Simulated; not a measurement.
Input file for the program:

Input:
```yaml
crystal:
  lattice:
    - [2.9624735435, 0.0, 0.0]
    - [0.0, 2.9624735435, 0.0]
    - [0.0, 0.0, 2.9624735435]
  atoms:
    - { symbol: Cu, position: [0.0, 0.0, 0.0] }
    - { symbol: Zn, position: [0.5, 0.5, 0.5] }
kpoints:
  mp_grid: { grid: [14, 14, 14] }
basis: { xc_grid: 2 }
hamiltonian:
  xc: pbe
  pseudopotentials: { kind: paw }
scf:
  occupations: { method: gaussian, width: 0.1 }
relax:
  f_tol: 0.01
  max_steps: 60
  cell: { stress_tol: 0.015 }
output: { eigenvalues: true }
```

Output (shortened):

```
Pseudopotential: Cu, paw, valence charge 19
Pseudopotential: Zn, paw, valence charge 12
Functional definition: PBE
Crystal: 2 atoms, lattice volume = 25.999 Å³
Basis set: ecut = 420 eV, 485 PW (Γ), exchange–correlation on 40×40×40 points (8 copies of the dense FFT grid, shifted against one another)
Bands: 20, of which v1, the nominal top of the filled ones, is band 16 counted from 1 (15 counted from 0)
Symmetry: 48 space group operations
Space group: Pm-3m (ITA 221), of the structure as read, at distance tolerance 3.0e-5 Å
k-points: 120 of 2744
SCF iter   1: F=—  HF=-9944.388712 eV  |F-HF|=—  |Δ(HF+E_count)|=         —  Δρ=2.02e-3  dr2=6.09e-4  ethr=1.77e-3  ⟨swp⟩=5.3  Hψ=10212  notcnv=0
preconditioner: auto → none
SCF iter   2: F=—  HF=-9944.389291 eV  |F-HF|=—  |Δ(HF+E_count)|=   5.79e-4  Δρ=8.20e-4  dr2=9.77e-5  ethr=1.96e-6  ⟨swp⟩=2.1  Hψ=5125  notcnv=0
SCF iter   3: F=—  HF=-9944.389299 eV  |F-HF|=—  |Δ(HF+E_count)|=   7.96e-6  Δρ=3.76e-4  dr2=2.43e-5  ethr=3.15e-7  ⟨swp⟩=1.7  Hψ=3281  notcnv=0
SCF iter   4: F=—  HF=-9944.389296 eV  |F-HF|=—  |Δ(HF+E_count)|=   2.91e-6  Δρ=9.11e-5  dr2=1.20e-6  ethr=7.85e-8  ⟨swp⟩=2.1  Hψ=3264  notcnv=0
SCF iter   5: F=—  HF=-9944.389296 eV  |F-HF|=—  |Δ(HF+E_count)|=   4.10e-7  Δρ=2.01e-5  dr2=1.49e-7  ethr=3.89e-9  ⟨swp⟩=2.3  Hψ=3451  notcnv=0
SCF iter   6: F=-9944.389296 eV  HF=-9944.389296 eV  |F-HF|=3.24e-8  |Δ(HF+E_count)|=   7.96e-8  Δρ=1.08e-5  dr2=4.47e-8  ethr=3.23e-10  ⟨swp⟩=6.3  Hψ=11140  notcnv=0
SCF 1 converged in 6 iterations: F = -9944.389296 eV  dr2 = 4.47e-8
relax step   1: F+E_penalty+E_count = -9944.38929601 eV  Δ(F+E_penalty+E_count) = +0.000e0 eV  max|allowed force component| = 0.0 eV/Å  Δτ_max = 0.0000 Å  P = +0.104 GPa  Ω = 25.999 Å³  (6 SCF iters, dr2 threshold 1.00e-7 eV, accepted)
Crystal: 2 atoms, lattice volume = 26.013 Å³
iter 1 solved again at ethr=1.63e-8 eV; its pass at ethr=3.10e-3 eV (dr2=5.04e-6 eV) is discarded
SCF iter   1: F=—  HF=-9944.389314 eV  |F-HF|=—  |Δ(HF+E_count)|=         —  Δρ=1.69e-4  dr2=5.22e-6  ethr=1.63e-8  ⟨swp⟩=2.3  Hψ=11798  notcnv=0
preconditioner: auto → none
SCF iter   2: F=—  HF=-9944.389290 eV  |F-HF|=—  |Δ(HF+E_count)|=   2.39e-5  Δρ=1.75e-5  dr2=3.09e-8  ethr=1.63e-8  ⟨swp⟩=2.0  Hψ=2989  notcnv=0
iter 3 did not close the SCF: its close was put off for the readings that it lacked (scf_convergence_deferred on its scf_iter line)
SCF iter   3: F=-9944.389290 eV  HF=-9944.389290 eV  |F-HF|=1.40e-8  |Δ(HF+E_count)|=   4.37e-8  Δρ=9.64e-6  dr2=2.30e-8  ethr=9.98e-11  ⟨swp⟩=2.0  Hψ=4220  notcnv=0
iter 4 did not close the SCF: its close was put off for the readings that it lacked (scf_convergence_deferred on its scf_iter line)
SCF iter   4: F=-9944.389290 eV  HF=-9944.389290 eV  |F-HF|=3.34e-9  |Δ(HF+E_count)|=   3.49e-9  Δρ=4.07e-6  dr2=4.19e-9  ethr=7.44e-11  ⟨swp⟩=2.0  Hψ=3569  notcnv=0
iter 5 did not close the SCF: its close was put off for the readings that it lacked (scf_convergence_deferred on its scf_iter line)
SCF iter   5: F=-9944.389290 eV  HF=-9944.389290 eV  |F-HF|=1.67e-10  |Δ(HF+E_count)|=  4.91e-10  Δρ=1.16e-6  dr2=2.37e-10  ethr=1.35e-11  ⟨swp⟩=2.8  Hψ=3877  notcnv=0
SCF iter   6: F=-9944.389290 eV  HF=-9944.389290 eV  |F-HF|=1.82e-12  |Δ(HF+E_count)|=  1.82e-11  Δρ=1.54e-7  dr2=4.57e-12  ethr=1.00e-12  ⟨swp⟩=2.0  Hψ=7432  notcnv=0
SCF 2 converged in 6 iterations: F = -9944.389290 eV  dr2 = 4.57e-12
relax step   2: F+E_penalty+E_count = -9944.38929043 eV  Δ(F+E_penalty+E_count) = +5.585e-6 eV  max|allowed force component| = 0.0 eV/Å  Δτ_max = 0.0000 Å  P = +0.042 GPa  Ω = 26.013 Å³  energy of the carried Pulay correction = -1.197e-5 eV  (6 SCF iters, dr2 …
Crystal: 2 atoms, lattice volume = 26.023 Å³
iter 1 solved again at ethr=8.12e-9 eV; its pass at ethr=3.10e-3 eV (dr2=2.52e-6 eV) is discarded
SCF iter   1: F=—  HF=-9944.389307 eV  |F-HF|=—  |Δ(HF+E_count)|=         —  Δρ=1.17e-4  dr2=2.59e-6  ethr=8.12e-9  ⟨swp⟩=2.4  Hψ=11796  notcnv=0
preconditioner: auto → none
SCF iter   2: F=—  HF=-9944.389284 eV  |F-HF|=—  |Δ(HF+E_count)|=   2.34e-5  Δρ=1.09e-5  dr2=1.71e-8  ethr=8.12e-9  ⟨swp⟩=2.0  Hψ=2964  notcnv=0
SCF iter   3: F=—  HF=-9944.389284 eV  |F-HF|=—  |Δ(HF+E_count)|=   2.48e-8  Δρ=6.93e-6  dr2=1.20e-8  ethr=5.52e-11  ⟨swp⟩=2.0  Hψ=4236  notcnv=0
iter 4 did not close the SCF: its close was put off for the readings that it lacked (scf_convergence_deferred on its scf_iter line)
SCF iter   4: F=-9944.389284 eV  HF=-9944.389284 eV  |F-HF|=6.00e-11  |Δ(HF+E_count)|=   2.58e-9  Δρ=1.01e-6  dr2=7.63e-11  ethr=3.89e-11  ⟨swp⟩=2.2  Hψ=3183  notcnv=0
iter 5 did not close the SCF: its close was put off for the readings that it lacked (scf_convergence_deferred on its scf_iter line)
SCF iter   5: F=-9944.389284 eV  HF=-9944.389284 eV  |F-HF|=5.82e-11  |Δ(HF+E_count)|=  1.62e-10  Δρ=6.80e-7  dr2=5.91e-11  ethr=1.00e-12  ⟨swp⟩=2.3  Hψ=3706  notcnv=0
SCF iter   6: F=-9944.389284 eV  HF=-9944.389284 eV  |F-HF|=3.64e-12  |Δ(HF+E_count)|=    0.00e0  Δρ=4.97e-8  dr2=4.75e-13  ethr=1.00e-12  ⟨swp⟩=2.1  Hψ=7410  notcnv=0
SCF 3 converged in 6 iterations: F = -9944.389284 eV  dr2 = 4.75e-13
relax step   3: F+E_penalty+E_count = -9944.38928361 eV  Δ(F+E_penalty+E_count) = +6.816e-6 eV  max|allowed force component| = 0.0 eV/Å  Δτ_max = 0.0000 Å  P =  0.000 GPa  Ω = 26.023 Å³  energy of the carried Pulay correction = -2.000e-5 eV  (6 SCF iters, dr2 …
Crystal: 2 atoms, lattice volume = 26.023 Å³
iter 1 solved again at ethr=3.43e-8 eV; its pass at ethr=3.10e-3 eV (dr2=1.06e-5 eV) is discarded
SCF iter   1: F=—  HF=-9944.389334 eV  |F-HF|=—  |Δ(HF+E_count)|=         —  Δρ=3.51e-6  dr2=6.55e-10  ethr=3.43e-8  ⟨swp⟩=3.0  Hψ=17477  notcnv=0
preconditioner: auto → none
SCF iter   2: F=—  HF=-9944.389315 eV  |F-HF|=—  |Δ(HF+E_count)|=   1.87e-5  Δρ=3.02e-6  dr2=1.07e-9  ethr=2.11e-12  ⟨swp⟩=3.2  Hψ=5928  notcnv=0
SCF iter   3: F=—  HF=-9944.389315 eV  |F-HF|=—  |Δ(HF+E_count)|=  2.29e-10  Δρ=1.13e-6  dr2=2.15e-10  ethr=2.11e-12  ⟨swp⟩=2.1  Hψ=3676  notcnv=0
iter 4 did not close the SCF: its close was put off for the readings that it lacked (scf_convergence_deferred on its scf_iter line)
SCF iter   4: F=-9944.389315 eV  HF=-9944.389315 eV  |F-HF|=0.00e0  |Δ(HF+E_count)|=  1.22e-10  Δρ=1.34e-7  dr2=1.80e-12  ethr=1.00e-12  ⟨swp⟩=2.0  Hψ=3190  notcnv=0
iter 5 did not close the SCF: its close was put off for the readings that it lacked (scf_convergence_deferred on its scf_iter line)
SCF iter   5: F=-9944.389315 eV  HF=-9944.389315 eV  |F-HF|=1.82e-12  |Δ(HF+E_count)|=  3.64e-12  Δρ=6.68e-8  dr2=4.07e-13  ethr=1.00e-12  ⟨swp⟩=1.0  Hψ=2400  notcnv=0
iter 6 did not close the SCF: its close was put off for the readings that it lacked (scf_convergence_deferred on its scf_iter line)
SCF iter   6: F=-9944.389315 eV  HF=-9944.389315 eV  |F-HF|=0.00e0  |Δ(HF+E_count)|=  3.64e-12  Δρ=7.42e-9  dr2=4.78e-15  ethr=1.00e-12  ⟨swp⟩=1.0  Hψ=2401  notcnv=0
iter 7 did not close the SCF: its close was put off for the readings that it lacked (scf_convergence_deferred on its scf_iter line)
SCF iter   7: F=-9944.389315 eV  HF=-9944.389315 eV  |F-HF|=3.64e-12  |Δ(HF+E_count)|=    0.00e0  Δρ=2.44e-9  dr2=8.43e-16  ethr=1.00e-12  ⟨swp⟩=1.0  Hψ=2400  notcnv=0
SCF iter   8: F=-9944.389315 eV  HF=-9944.389315 eV  |F-HF|=1.82e-12  |Δ(HF+E_count)|=  1.82e-12  Δρ=3.64e-10  dr2=1.77e-17  ethr=1.00e-12  ⟨swp⟩=2.3  Hψ=7162  notcnv=0
SCF 4 converged in 8 iterations: F = -9944.389315 eV  dr2 = 1.77e-17
relax step   4: F+E_penalty+E_count = -9944.38931517 eV  Δ(F+E_penalty+E_count) = -3.156e-5 eV  max|allowed force component| = 0.0 eV/Å  Δτ_max = 0.0000 Å  P = -0.002 GPa  Ω = 26.023 Å³  stress off target by 1.61e-3 GPa  SCF on the basis re-selected at this …
basis re-selected at this cell: Δ(F+E_penalty+E_count) = -3.156e-5 eV, ΔP = -0.002 GPa vs the last step
the relaxation is at rest under the 48 symmetry operations that the run kept from its start: a minimum is not shown …
SCF converged after 8 iterations
Stability not checked: this state was not tested for a lower state beside it, because too few of the mixer's solves of this state at the end of the SCF gave a …
Free energy (F): -9944.389315 eV
Harris-Foulkes:  -9944.389315 eV  (|F-HF|=1.82e-12)
Internal energy: -9944.387716 eV  (E = F + TS)
E sigma→0 (E₀):  -9944.388515 eV
Entropy (-TS):   -0.001599 eV (-0.800 meV/atom)
Fermi energy:    14.183215 eV
--- Per-component energies (eV) ---
  E_band       = -326.962298
  E_kinetic    = 431.201560
  E_local      = -5836.802418  (includes V_loc(G=0)·N_el)
  E_nonlocal   = 1001.537853
  E_hartree    = 2545.658748
  E_xc         = -227.444295
  E_vxc        = -168.457909  (∫ρ·V_xc dr)
  E_paw        = -3488.840569  (= ΣΔE_a)
  E_vpaw       = -845.758736  (= ΣTr[D̂ρ^β])
  E_aug_tail   = -0.000145  (compensation charges beyond the density's cutoff)
  E_ewald      = -4369.698450
  E_smearing   = -0.001599  (= −TS)
  E_closure    = 0.000000  (closes the sum)
  Σ components = -9944.389315   (vs F -9944.389315, Δ=0.00e0)
  [band-id]    e_kinetic+e_local+e_nonlocal+2·e_hartree+e_vxc+e_vpaw+e_augmentation_tail = -326.962298   (vs E_band -326.962298, Δ=-3.65e-7)
--- Forces (eV/Å), atoms counted from 1 ---
  atom   1  Cu     0.00000000     0.00000000     0.00000000
  atom   2  Zn     0.00000000     0.00000000     0.00000000
  max |Σ_I F_I| component: 0.0 eV/Å
--- Stress (GPa, compression-positive) ---
       -0.001610       0.000000       0.000000
        0.000000      -0.001610       0.000000
        0.000000       0.000000      -0.001610
  P = ⅓ Tr σ = -0.0016 GPa (-0.016 kbar)
--- Band table (eV; the first three rows and the last of 120) ---
  k-point 0: bands = ["-98.7805", "-56.1501", "-56.1501", "-56.1501", "3.9480", "6.4093", "6.4093", "7.0782", "7.0782", "7.0782", "10.6678", "10.6678", "11.5015", "11.5015", "11.5015", "20.2895", "20.2895", "20.2895", "25.2881", "25.2881"]
  k-point 1: bands = ["-98.7805", "-56.1506", "-56.1501", "-56.1501", "4.0393", "6.4195", "6.4285", "7.0702", "7.0702", "7.0821", "10.6627", "10.6762", "11.4709", "11.4709", "11.4980", "19.4149", "20.4282", "20.4282", "25.3360", "25.6934"]
  k-point 2: bands = ["-98.7804", "-56.1518", "-56.1500", "-56.1500", "4.3102", "6.4483", "6.4848", "7.0479", "7.0479", "7.0931", "10.6482", "10.6948", "11.3878", "11.3878", "11.4882", "17.7157", "20.8349", "20.8349", "25.4810", "25.9236"]
  k-point 119: bands = ["-98.7791", "-56.1577", "-56.1577", "-56.1577", "6.5166", "6.5166", "6.5166", "7.3673", "7.3673", "9.9702", "9.9702", "9.9702", "11.7549", "11.7549", "17.8835", "18.4397", "18.4397", "18.4397", "18.6390", "18.6390"]
--- Relaxed structure (3 steps of the walk, 3 accepted, 1 SCFs on fresh bases) ---
  F+E_penalty+E_count = -9944.38931517 eV   max|allowed force component| = 0.0 eV/Å   (the final SCF, on the basis selected at the relaxed cell)
  cell:  # Å, volume = 26.0229 Å³
    - [2.96336489912099, 0.0, 0.0]
    - [0.0, 2.96336489912099, 0.0]
    - [0.0, 0.0, 2.96336489912099]
  atoms:
    - { symbol: Cu, position: [0.0, 0.0, 0.0] }
    - { symbol: Zn, position: [0.5, 0.5, 0.5] }
```

Cost: about 14 core-seconds (a rough figure) on shared cores.

The PBE relaxation kept the symmetry of its start. The run is not spin-polarised.

Potentials: the later of the program's two PAW sets.

The program is a plane-wave DFT code.
